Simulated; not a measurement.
The relaxed structure here is a generated cell of MoP2: the first start was made by placing the elements on the sites of a structure type, and the end was not matched to a known phase here, so it may be hypothetical.

A relaxed structure of MoP$_{2}$. Space group P3₂12 (No. 153). Method: PBEsol (plane waves to 420 eV, PAW, scalar-relativistic).

```cif
data_Mo3P6
_chemical_formula_sum 'Mo3 P6'
_space_group_name_H-M_alt 'P3212'
_space_group_IT_number 153
_space_group_name_Hall 'P 32 2 (0 0 2)'
_cell_length_a 4.89474
_cell_length_b 4.89474
_cell_length_c 8.23688
_cell_angle_alpha 90.000
_cell_angle_beta 90.000
_cell_angle_gamma 120.000
loop_
_atom_site_label
_atom_site_type_symbol
_atom_site_symmetry_multiplicity
_atom_site_Wyckoff_symbol
_atom_site_fract_x
_atom_site_fract_y
_atom_site_fract_z
_atom_site_occupancy
Mo1 Mo 3 b 0.42016 0.57984 0.16667 1
P1 P 3 a 0.34896 0.17448 0.00000 1
P2 P 3 a 0.07984 0.15969 0.33333 1
```

```json
{
 "volume_per_atom": "18.99 Å³",
 "band_gap": "no gap (metallic)",
 "Density of states at the Fermi level": "about 0.64 states/eV/atom (0.05 eV Fermi–Dirac broadening, 11×11×6 k-mesh)",
 "shortest_distances": "P–P 2.16 Å; Mo–P 2.29 Å; Mo–Mo 3.03 Å",
 "k-mesh": "11×11×6"
}
```

Band energies at high-symmetry points (eV from the Fermi level; labels of this space group; no spin-orbit coupling), from −5 eV up to 2.1 eV:

| point | energies |
|---|---|
| Γ | -4.90 -4.90 -4.19 -4.19 -4.17 -3.70 -3.27 -3.27 -2.99 -2.99 -1.88 -0.38 -0.15 -0.15 0.01 0.48 0.80 0.80 1.61 1.68 1.68 |
| M | -4.96 -4.82 -4.82 -4.69 -4.05 -3.92 -3.08 -2.85 -2.65 -2.22 -1.96 -1.58 -1.36 -0.96 -0.80 -0.21 0.53 0.71 0.85 1.22 1.79 1.82 |
| K | -4.59 -3.86 -3.85 -3.85 -3.29 -3.12 -2.54 -1.89 -1.77 -1.77 -1.28 -1.01 -0.68 -0.37 0.36 0.62 0.72 1.14 1.40 1.56 |
| A | -4.49 -4.48 -4.18 -4.18 -4.01 -4.01 -3.24 -2.25 -2.25 -1.90 -1.61 -1.61 -1.17 -0.27 -0.27 0.06 1.10 1.10 1.57 1.61 1.61 |
| L | -4.99 -4.79 -4.47 -3.81 -3.67 -2.96 -2.84 -2.68 -2.27 -1.80 -1.51 -0.97 -0.70 -0.68 -0.48 0.03 0.48 0.70 1.33 1.47 1.74 |
| H | -4.52 -4.35 -4.25 -4.02 -3.32 -3.11 -3.10 -2.46 -2.23 -2.08 -1.19 -1.13 -0.60 -0.56 -0.45 -0.01 0.32 0.43 0.72 1.41 1.88 |
| H2 | -4.52 -4.35 -4.25 -4.02 -3.32 -3.11 -3.10 -2.46 -2.23 -2.08 -1.19 -1.13 -0.60 -0.56 -0.45 -0.01 0.32 0.43 0.72 1.41 1.88 |

No spin polarisation in the result.

The run could not lose the symmetry of its start, so the end can be a saddle point.

It was reached from a disturbed copy of a P6₂22 (No. 180) cell, against which it lies -0.42 eV/atom.
